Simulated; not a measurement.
**Is this GeCl₂ stable against decomposition?**

These are results of DFT PBE+D3(BJ), scalar-relativistic, plane waves, PAW, not measurements. All cells share a 420 eV cutoff and Γ-centred k meshes spaced at most about 0.3 Å⁻¹ (2π included). No spin polarisation.

Formation energies are uncorrected and refer to the elements' standard structures at the same level (Cl₂ as a molecule).

Temperature and zero-point effects are left out.

The competitors are the elements and 2 reference phases of this chemical system (from databases or known types: Ge3Cl8, GeCl4), relaxed at the same level; other known phases may be missing.

The candidate was reached from: a relaxed cell, shaken at random and relaxed again.

```cif
data_structure
_symmetry_space_group_name_H-M 'P1'
_symmetry_Int_Tables_number 1
_cell_length_a 3.9687
_cell_length_b 7.1832
_cell_length_c 11.6603
_cell_angle_alpha 90.248
_cell_angle_beta 90.220
_cell_angle_gamma 90.792
_cell_volume 332.38
loop_
_atom_site_label
_atom_site_type_symbol
_atom_site_symmetry_multiplicity
_atom_site_Wyckoff_symbol
_atom_site_fract_x
_atom_site_fract_y
_atom_site_fract_z
_atom_site_occupancy
Ge1 Ge 1 a 0.55305 0.51300 0.74346 1
Ge2 Ge 1 a 0.96952 0.98764 0.75693 1
Ge3 Ge 1 a 0.95743 0.98628 0.25636 1
Ge4 Ge 1 a 0.44789 0.51393 0.24342 1
Cl1 Cl 1 a 0.54293 0.12564 0.87793 1
Cl2 Cl 1 a 0.99311 0.70992 0.87445 1
Cl3 Cl 1 a 0.98110 0.37501 0.62260 1
Cl4 Cl 1 a 0.52908 0.79082 0.62593 1
Cl5 Cl 1 a 0.00626 0.37631 0.12324 1
Cl6 Cl 1 a 0.49778 0.78696 0.12504 1
Cl7 Cl 1 a 0.51900 0.12243 0.37626 1
Cl8 Cl 1 a 0.00285 0.71206 0.37438 1
```

The lowest competing mixture at this composition:

```json
{"phase": "Ge", "space group": "-", "source": "element", "share of atoms": "0.1667", "ΔE_f (eV/atom)": "-0.0004"}
{"phase": "GeCl4", "space group": "P2_1/c (No. 14)", "source": "COD", "share of atoms": "0.8333", "ΔE_f (eV/atom)": "-1.043"}
```

The lowest database cell of Ge (-0.0004) lies slightly below the reference, hence the non-zero entry.

Question: What are the hull's energy here, the candidate's formation energy and its margin?

Answer: The hull lies at -0.869 eV/atom, the weighted sum of the last column. The candidate has -0.908 eV/atom, which is 39 meV/atom below it. The candidate matches no cell in the subsets of the Crystallography Open Database and the Materials Project at hand. Checks: imaginary modes on a 2×1×1 q mesh (to 45i cm⁻¹). So it is a saddle point, neither stable nor metastable.
